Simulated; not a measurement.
# Which starts lead to the lowest Cr₂C cell?

These are results of DFT PBE, scalar-relativistic, plane waves, PAW, not measurements. Each cell gets a short relaxation within its symmetry: 420 eV, a coarse mesh through Γ, smearing of 0.2 eV, at most 16 steps to 0.08 eV/Å and 0.8 GPa. Magnetic atoms start with parallel moments. Energies are free energies per atom, good to about 0.1 eV/atom between metallic cells, end volumes are rough, and groups of ends are read at 0.1 Å.

The candidates are structure types from databases with the species swapped, cells proposed by chemical analogy and random cells on Wyckoff sites, with guessed sizes. Not shown: 1 further candidate, unfinished, in doubt or set aside.

```csv
#,made from,sites,V start (Å³/atom)
1,proposed by analogy (P-3m1),Cr 2d; C 1a,10.5
2,proposed by analogy (Fd-3m),Cr 32e; C 16c,10.5
3,Li2Te cell (Fm-3m),Cr 8c; C 4a,14.6
4,random sites (P6/mmm),Cr 2e; C 1b,12.9
5,proposed by analogy (Pnnm),Cr 4g; C 2a,10.5
6,Ga2Cu cell (P4/mmm),Cr 2h; C 1a,11.0
7,ErTe2 cell (P4/nmm),"Cr 2c, 2a; C 2c",11.1
8,ZrFe2 cell (Fd-3m),Cr 16d; C 8a,13.6
9,B2W cell (P6/mmm),Cr 2d; C 1a,9.8
10,proposed by analogy (Pbcn),Cr 8d; C 4c,10.5
11,ZnCl2 cell (P4_2/nmc),Cr 4d; C 2a,12.2
12,random sites (Fm-3m),Cr 8c; C 4b,12.9
13,Pr2In cell (P6_3/mmc),"Cr 2d, 2a; C 2c",12.9
14,random sites (P6/mmm),Cr 2e; C 1a,14.8
15,Ni2H cell (P-3m1),Cr 2d; C 1a,11.3
16,random sites (P6/mmm),Cr 2c; C 1b,13.8
17,Cu2Se cell (F-43m),"Cr 4d, 4b; C 4a",11.2
18,proposed by analogy (R-3m),Cr 6c; C 3a,10.5
```

Q: Rank the ends, and say which starts fall together.

A: The lowest end has space group Pnnm (No. 58) and 9.8 Å³/atom; only candidate 5 reaches it. The lowest start before relaxing, candidate 10, ends close behind. 4 other ends lie within 0.1 eV/atom of it, so the top isn't resolved yet.

```
 #  E start (eV/atom)  E end (eV/atom)  end group  V end (Å³/atom)  finished  same end as
 5               0.06             0.00       Pnnm              9.8       yes            -
10               0.05             0.01       Pbcn              9.8       yes            -
15               0.21             0.06      P-3m1              9.9       yes            -
 1               0.12             0.06      P-3m1              9.9       yes           15
18               0.13             0.08       R-3m              9.8       yes            -
 2               0.17             0.10      Fd-3m              9.8       yes            -
 7               0.69             0.34     P4/nmm              9.2       yes            -
12               0.88             0.41      Fm-3m              9.8       yes            -
 3               1.25             0.41      Fm-3m              9.8       yes           12
 6               1.20             0.68     P4/mmm              9.8       yes            -
13               1.31             0.73   P6_3/mmc              9.1       yes            -
11               0.98             0.81   P4_2/nmc             11.0       yes            -
17               1.27             1.26      F-43m             10.8       yes            -
14               2.23             1.61     P6/mmm             11.2       yes            -
 4               3.80             1.61     P6/mmm             11.2       yes           14
16               2.21             1.62     P6/mmm              9.9       yes            -
 9               2.50             1.62     P6/mmm              9.9       yes           16
 8               2.25             1.96      Fd-3m             10.8       yes            -
```

Energies count from the lowest end; groups are read at 0.1 Å. Ends are matched loosely, so a merged end can be a slightly distorted copy, and ends listed apart can be strained forms of one structure.

The starting moments died out in the four lowest ends; another start or a finer mesh might hold them. The runs shown took about 13 CPU minutes on Arm Neoverse V2, a shared host. Some candidate types were left out of the draw beforehand, so a known form may be missing.
